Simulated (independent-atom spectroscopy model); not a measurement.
Simulated: angle-resolved photoelectron peak ratio of a uniform film on a substrate, with effective attenuation lengths from TPP-2M inelastic mean free paths (nominal band gaps) corrected for elastic scattering by the single-scattering albedo, Dirac-Hartree-Slater cross sections, magic-angle geometry in the dipole approximation. Angles are from the surface normal. Film Co (8.31 g/cm³) on GaN (6.15 g/cm³), photon energy 9251.7 eV, peaks Co 1s (film) and Ga 2s (substrate).

Attenuation lengths: 1.82 nm for the film peak in the film, 7.84 nm for the substrate peak in the film and 9.61 nm in the substrate.

Q: The model is R = R∞·[1 − exp(−d/(L_f cos θ))]/exp(−d/(L_s cos θ)), with L_f and L_s the lengths of the film and substrate peaks in the film, and R∞ = 3.257 the ratio of the two bulk signals. How thick is the film?

```
emission angle (°)  film/substrate ratio
                 0                 0.691
                10                 0.701
                20                 0.732
                30                 0.791
                40                 0.886
                45                 0.955
                50                  1.04
                55                  1.16
```

A: d = 0.41 nm. At normal emission 1 − exp(−d/L_f) = 0.201 and exp(−d/L_s) = 0.949, which gives R ≈ 0.691.
